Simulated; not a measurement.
MgTe (rock salt, Fm-3m) at seven volumes, DFT-PBEsol with PAW potentials, scaled uniformly. One row is withheld.

```csv
V (Å³/atom),P (GPa),gap on the k-mesh (eV)
23.430,5.74,0.49
24.202,3.52,0.48
24.975,1.62,0.46
25.747,0.00,0.45
26.519,-1.39,0.44
27.292,?,?
28.064,-3.59,0.41
```

Q: Fit the shown pressures and predict the withheld one.

A: P = (3/2)B₀(x^(7/2) − x^(5/2))[1 + (3/4)(B′ − 4)(x − 1)] with x = (V₀/V)^(2/3). Least squares on the six rows gives V₀ = 25.747 Å³/atom, B₀ = 49.9 GPa, B′ = 4.20. At V = 27.292, x = 0.9619 and P = -2.57 GPa. The run itself gave -2.57 GPa.

Q: Do the same for the gap.

A: A parabola in y = ln(V/V₀), fitted to the six shown gaps, gives 0.42 eV at y = 0.0583. The run gave 0.42 eV.

A made-up cell: these elements were put on the sites of a structure type; the Crystallography Open Database copy checked does not list it. COD files the formula under space group No. 186, so this cell is another polymorph or a model. Whether it is the stable phase at ambient conditions was not checked. The cell was relaxed with PBEsol under the symmetry of its start; whether a distortion lowers the energy is not shown. Scalar-relativistic: spin–orbit coupling is off unless named, which matters more the heavier the elements.

Potentials: the later of the program's two PAW sets.
